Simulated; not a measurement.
### Question
ZrS in space group P4/nmm (No. 129; Zr on 2c, S on 2c) is relaxed with r²SCAN (plane waves, PAW). What lattice parameters of the conventional cell result?

### Answer
a = 3.601 Å, c = 5.555 Å.

### Question
Give the free coordinates with the occupied sites.

### Answer
In one choice of origin and axes:

| atom | site | symmetry | x | y | z |
|---|---|---|---|---|---|
| Zr | 2c | 4mm | 0.5000 | 0.0000 | 0.1861 |
| S | 2c | 4mm | 0.0000 | 0.5000 | 0.2961 |

### Question
Is it a metal or does it have a gap at this level?

### Answer
No gap at this level.

The workflow started from a Materials Project entry (that database holds measured and hypothetical structures alike); the Crystallography Open Database files this formula in space group No. 129, but the cells were not matched. Whether it is the stable phase at ambient conditions was not checked. The r²SCAN relaxation kept the symmetry of its start; its stability against distortions is not shown here. No spin polarisation was allowed. Spin–orbit coupling is left out wherever it is not named.

Potentials: the later of the program's two PAW sets.
